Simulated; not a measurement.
Input:

Input:
```yaml
crystal:
  lattice:
    - [4.4375510975, 0.0, 0.0]
    - [0.0, 4.4375510975, 0.0]
    - [0.0, 0.0, 10.402069025]
  atoms:
    - { symbol: La, position: [0.0, 0.0, 0.9933561358] }
    - { symbol: La, position: [0.5, 0.5, 0.4941184688] }
    - { symbol: Ga, position: [0.0, 0.5, 0.2506734412] }
    - { symbol: Ga, position: [0.5, 0.0, 0.2506734412] }
    - { symbol: Ga, position: [0.5, 0.0, 0.7491427841] }
    - { symbol: Ga, position: [0.0, 0.5, 0.7491427841] }
    - { symbol: Ga, position: [0.0, 0.0, 0.6211169989] }
    - { symbol: Ga, position: [0.0, 0.0, 0.3833644186] }
    - { symbol: Ga, position: [0.5, 0.5, 0.8836467004] }
    - { symbol: Au, position: [0.5, 0.5, 0.1247848268] }
kpoints:
  mp_grid: { grid: [9, 9, 4] }
hamiltonian:
  xc: r2scan
  pseudopotentials: { kind: paw }
scf:
  occupations: { method: gaussian, width: 0.1 }
relax:
  f_tol: 0.01
  max_steps: 60
  cell: { stress_tol: 0.008 }
output: { eigenvalues: true }
```

Output (shortened):

```
Pseudopotential: La, paw, valence charge 11
Pseudopotential: Ga, paw, valence charge 13
Pseudopotential: Au, paw, valence charge 19
Functional definition: r2SCAN
Crystal: 10 atoms, lattice volume = 204.836 Å³
Basis set: ecut = 500 eV, 5169 PW (Γ), exchange–correlation on 144×144×320 points (64 copies of the dense FFT grid, shifted against one another)
Bands: 80, of which v1, the nominal top of the filled ones, is band 66 counted from 1 (65 counted from 0)
Symmetry: 8 space group operations
Space group: P4mm (ITA 99), of the structure as read, at distance tolerance 5.9e-5 Å
k-points: 45 of 324 (time reversal used)
SCF 1 converged in 11 iterations: F = -52231.299739 eV  dr2 = 9.96e-9
relax step   1: F+E_penalty+E_count = -52231.29973950 eV  Δ(F+E_penalty+E_count) = +0.000e0 eV  max|allowed force component| = 6.848e-2 eV/Å  Δτ_max = 0.0000 Å  P = -0.026 GPa  Ω = 204.836 Å³  (11 SCF iters, dr2 threshold 1.00e-7 eV, accepted)
Crystal: 10 atoms, lattice volume = 204.610 Å³
Basis set: ecut = 500 eV, 5187 PW (Γ), exchange–correlation on 144×144×320 points (64 copies of the dense FFT grid, shifted against one another)
SCF 2 converged in 8 iterations: F = -52231.301004 eV  dr2 = 4.18e-8
relax step   2: F+E_penalty+E_count = -52231.30100441 eV  Δ(F+E_penalty+E_count) = -1.265e-3 eV  max|allowed force component| = 1.929e-2 eV/Å  Δτ_max = 0.0185 Å  P = +0.068 GPa  Ω = 204.610 Å³  energy of the carried Pulay correction = +8.555e-5 eV  (8 SCF …
Crystal: 10 atoms, lattice volume = 204.759 Å³
SCF 3 converged in 7 iterations: F = -52231.301061 eV  dr2 = 7.97e-9
relax step   3: F+E_penalty+E_count = -52231.30106142 eV  Δ(F+E_penalty+E_count) = -5.701e-5 eV  max|allowed force component| = 4.931e-3 eV/Å  Δτ_max = 0.0036 Å  P = +0.001 GPa  Ω = 204.759 Å³  energy of the carried Pulay correction = +2.902e-5 eV  (7 SCF …
Crystal: 10 atoms, lattice volume = 204.755 Å³
SCF 4 converged in 8 iterations: F = -52231.301072 eV  dr2 = 9.59e-11
relax step   4: F+E_penalty+E_count = -52231.30107238 eV  Δ(F+E_penalty+E_count) = -1.096e-5 eV  max|allowed force component| = 2.410e-3 eV/Å  Δτ_max = 0.0006 Å  P = -0.001 GPa  Ω = 204.755 Å³  energy of the carried Pulay correction = +3.074e-5 eV  (8 SCF …
Crystal: 10 atoms, lattice volume = 204.755 Å³
SCF 5 converged in 8 iterations: F = -52231.301064 eV  dr2 = 6.43e-13
relax step   5: F+E_penalty+E_count = -52231.30106431 eV  Δ(F+E_penalty+E_count) = +8.075e-6 eV  max|allowed force component| = 2.433e-3 eV/Å  Δτ_max = 0.0000 Å  P = -0.001 GPa  Ω = 204.755 Å³  stress off target by 5.11e-3 GPa  SCF on the basis re-selected at …
SCF converged after 8 iterations
Free energy (F): -52231.301064 eV
Harris-Foulkes:  -52231.301064 eV  (|F-HF|=1.46e-11)
Internal energy: -52231.286860 eV  (E = F + TS)
E sigma→0 (E₀):  -52231.293962 eV
Entropy (-TS):   -0.014204 eV (-1.420 meV/atom)
Fermi energy:    12.431730 eV
--- Per-component energies (eV) ---
  E_band       = -556.197513
  E_kinetic    = 1795.088174
  E_local      = -16652.460487  (includes V_loc(G=0)·N_el)
  E_nonlocal   = 3234.201033
  E_hartree    = 7752.071518
  E_xc         = -924.849270
  E_vxc        = -1054.357189  (∫ρ·V_xc dr)
  E_paw        = -34615.036489  (= ΣΔE_a)
  E_vpaw       = -3443.903848  (= ΣTr[D̂ρ^β])
  E_aug_tail   = 0.000462  (compensation charges beyond the density's cutoff)
  E_vtau       = 61.091265  (kinetic-family band-sum trace: ∫τ·v_τ [+ j·A + Jᵃ·Aᵃ] dr)
  E_ewald      = -12815.691013
  E_core_change = -4.610788  (= ΣΔE_core)
  E_smearing   = -0.014204  (= −TS)
  E_closure    =  0.000000  (closes the sum)
  Σ components = -52231.301064   (vs F -52231.301064, Δ=0.00e0)
--- Forces (eV/Å), atoms counted from 1 ---
  atom   1  La     0.00000000     0.00000000     0.00069851
  atom   2  La     0.00000000     0.00000000     0.00090456
  atom   3  Ga     0.00000000     0.00000000     0.00031333
  atom   4  Ga     0.00000000     0.00000000     0.00031333
  atom   5  Ga     0.00000000     0.00000000    -0.00001587
  atom   6  Ga     0.00000000     0.00000000    -0.00001587
  atom   7  Ga     0.00000000     0.00000000    -0.00037270
  atom   8  Ga     0.00000000     0.00000000     0.00077884
  atom   9  Ga     0.00000000     0.00000000    -0.00017030
  atom  10  Au     0.00000000     0.00000000    -0.00243301
  max |Σ_I F_I| component: 8.23e-7 eV/Å
--- Stress (GPa, compression-positive) ---
       -0.003847       0.000000       0.000000
        0.000000      -0.003847       0.000000
        0.000000       0.000000       0.005106
  P = ⅓ Tr σ = -0.0009 GPa (-0.009 kbar)
--- Band table (eV; the first three rows and the last of 45) ---
  k-point 0: bands = ["-96.5065", "-47.3403", "-47.2973", "-47.2973", "-21.9511", "-21.9193", "-5.4143", "-5.3484", "-5.1976", "-5.1976", "-5.1249", "-5.1249", "-3.4282", "-3.4016", "-3.3516", "-3.3516", "-3.3199", "-3.2961", "-3.2853", "-3.2463", "-3.2463", …
  k-point 1: bands = ["-96.5065", "-47.3403", "-47.2973", "-47.2973", "-21.9511", "-21.9193", "-5.4063", "-5.3570", "-5.1975", "-5.1975", "-5.1250", "-5.1250", "-3.4267", "-3.4015", "-3.3524", "-3.3524", "-3.3199", "-3.2974", "-3.2853", "-3.2462", "-3.2462", …
  k-point 2: bands = ["-96.5065", "-47.3403", "-47.2973", "-47.2973", "-21.9511", "-21.9193", "-5.3934", "-5.3704", "-5.1974", "-5.1974", "-5.1251", "-5.1251", "-3.4252", "-3.4015", "-3.3531", "-3.3531", "-3.3199", "-3.2987", "-3.2854", "-3.2462", "-3.2462", …
  k-point 44: bands = ["-96.5065", "-47.3403", "-47.2976", "-47.2976", "-21.9321", "-21.9013", "-5.3793", "-5.3765", "-5.3285", "-5.3077", "-5.2969", "-5.2944", "-3.4166", "-3.4087", "-3.3877", "-3.3637", "-3.3059", "-3.2990", "-3.2850", "-3.2801", "-3.2781", …
--- Relaxed structure (4 steps of the walk, 4 accepted, 1 SCFs on fresh bases) ---
  F+E_penalty+E_count = -52231.30106431 eV   max|allowed force component| = 2.433e-3 eV/Å   (the final SCF, on the basis selected at the relaxed cell)
  cell:  # Å, volume = 204.7548 Å³
    - [4.430122677822159, 0.0, 0.0]
    - [0.0, 4.430122677822159, 0.0]
    - [0.0, 0.0, 10.432839639121987]
  atoms:
    - { symbol: La, position: [0.0, 1.2868893973670072e-85, 0.9947391912589642] }
    - { symbol: La, position: [0.49999999999999994, 0.49999999999999994, 0.49379609019369464] }
    - { symbol: Ga, position: [0.0, 0.49999999999999994, 0.25034883685623366] }
    - { symbol: Ga, position: [0.49999999999999994, 1.4976501288870544e-70, 0.25034883685623366] }
    - { symbol: Ga, position: [0.49999999999999994, 4.4818764577969684e-70, 0.7491953804835721] }
    - { symbol: Ga, position: [0.0, 0.49999999999999994, 0.7491953804835721] }
    - { symbol: Ga, position: [0.0, 0.0, 0.6204688836600427] }
    - { symbol: Ga, position: [0.0, 1.608611746708759e-85, 0.38346894737180615] }
    - { symbol: Ga, position: [0.49999999999999994, 0.49999999999999994, 0.8839832464967136] }
    - { symbol: Au, position: [0.49999999999999994, 0.49999999999999994, 0.12447520623916666] }
```

Cost: about 11 core-minutes (a rough figure) on shared cores.

The first step of the workflow began from a Materials Project structure, measured or hypothetical; the Crystallography Open Database copy checked does not list it. With Ga and Au taken as one species the cell has the higher symmetry I4/mmm, so it may be an ordered model of a mixed-site phase. Whether it is the stable phase at ambient conditions was not checked. The cell was relaxed with r²SCAN under the symmetry of its start; its stability against distortions is not shown here. Spin–orbit coupling is left out wherever it is not named.

Potentials: the later of the program's two PAW sets.

The program is a plane-wave DFT code.
